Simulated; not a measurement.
GaP (zinc blende), relaxed with LDA (plane waves, PAW): a = b = c = 5.3914 Å, α = β = γ = 90.00°.

| Quantity | Result |
|---|---|
| gap (eV) | 1.38 |
| ΔH_f (eV/atom) | -0.41 |
| B₀ by P(V) fit (GPa) | 90.0 |

Problem. The same phase is relaxed and computed with PBE in the same code. What are the cell and these values now?

Solution. a = 5.5066 Å, b = 5.5066 Å, c = 5.5066 Å, α = 90.00°, β = 90.00°, γ = 90.00°.

gap (eV): 1.58
ΔH_f (eV/atom): -0.43
B₀ by P(V) fit (GPa): 76.6

All cells were relaxed under the symmetry of their starts (and spin orders); stability against distortions was not tested throughout. Spin–orbit coupling is left out wherever it is not named.

Potentials: the earlier of the program's two PAW sets. The files were generated under PBE; for other functionals the program regenerates the frozen cores, and for LDA and PBEsol the local potential too.

The program is a plane-wave DFT code.

Formation energies count from the lowest solids of the elements computed at the same level, not from gases.
